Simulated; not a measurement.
ZnGeO3:
Space group R-3, hexagonal axes (No. 148); a = 4.982 Å, b = 4.982 Å, c = 13.830 Å, α = 90.00°, β = 90.00°, γ = 120.00°

| atom | site | symmetry | x | y | z |
|---|---|---|---|---|---|
| Zn | 6c | 3. | 0.0000 | 0.0000 | 0.3680 |
| Ge | 6c | 3. | 0.0000 | 0.0000 | 0.1561 |
| O | 18f | 1 | 0.3174 | 0.0276 | 0.2436 |
(The calculation used a cell of 10 atoms; values per cell refer to that cell.)

Relaxed at zero pressure with DFT-PBEsol with PAW potentials.

**Question.** The volume is raised by 9 % and shape and atoms relax at that volume. What pressure results, and how do the axes share the change?

**Answer.** -10.9 GPa; a 2.0 %, b 2.0 %, c 4.8 %; the energy rises by 36 meV/atom.

**Question.** The gap sampled on the k-mesh is 2.39 eV before. And after?

**Answer.** 1.85 eV.

**Question.** Give the new structure.

**Answer.** 
Space group R-3, hexagonal axes (No. 148); a = b = 5.080 Å, c = 14.496 Å, α = β = 90.00°, γ = 120.00°

```tsv
atom	site	symmetry	x	y	z
Zn	6c	3.	0.0000	0.0000	0.3771
Ge	6c	3.	0.0000	0.0000	0.1594
O	18f	1	0.3204	0.0293	0.2406
```

The phase is kept; no other phase was compared at this pressure.

The workflow started from a Materials Project entry (that database holds measured and hypothetical structures alike); the Crystallography Open Database copy checked does not list it. Whether it is the stable phase at ambient conditions was not checked. The PBEsol relaxation kept the symmetry of its start; whether a distortion lowers the energy is not shown. Scalar-relativistic: spin–orbit coupling is off unless named, which matters more the heavier the elements.

Potentials: the later of the program's two PAW sets.
